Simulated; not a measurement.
## How the vibrations of LiF change with volume

Method: DFT LDA, scalar-relativistic, plane waves, PAW. Plane waves to 420 eV; Γ-centred k mesh 10×10×10; fixed occupations. No spin polarisation. Phonons by linear response, acoustic sum rule imposed.

Relaxed structure:
```
CELL_PARAMETERS angstrom
0.00000 1.95445 1.95445
1.95445 0.00000 1.95445
1.95445 1.95445 0.00000
ATOMIC_POSITIONS crystal
Li 0.00000 0.00000 0.00000
F 0.50000 0.50000 0.50000
```

Cells at 0.98 and 1.02 times the equilibrium volume were relaxed in shape and atoms as far as symmetry leaves them free; γ = −d ln ν / d ln V, modes matched by rank.

Task: Give the optical frequencies at Γ without the LO field (cm⁻¹) at the three volumes and the mode Grüneisen parameters.

Result:
```csv
0.98 V,V,1.02 V,γ,degeneracy
357,339,322,2.63,3
```

Task: What pressures hold the two strained cells, and what bulk modulus follows?

Result: 1.83 GPa at 0.98 V and -1.65 GPa at 1.02 V, so B = −dP/d ln V ≈ 87 GPa.

Task: How does the gap respond?

Result: It is 9.90, 9.70 and 9.50 eV at 0.98, 1 and 1.02 V: dE_g/d ln V = -10.1 eV.

Task: And the dielectric constants (a third of the trace)?

Result: ε∞: 2.12, 2.12, 2.11; ε0: 7.7, 8.2, 8.8, in order of rising volume.

Wall-clock times, where recorded: LDA single point (2 runs, 2 atoms), 1 s each on one thread (processor not recorded); LDA cell relaxation (2 atoms), 1.3 s on one thread of Arm Neoverse V1; LDA phonon run (3 runs), 9 to 9.2 s each on one thread (processor not recorded). This isn't a like-for-like benchmark. Some hosts were shared, and the program was a development build.
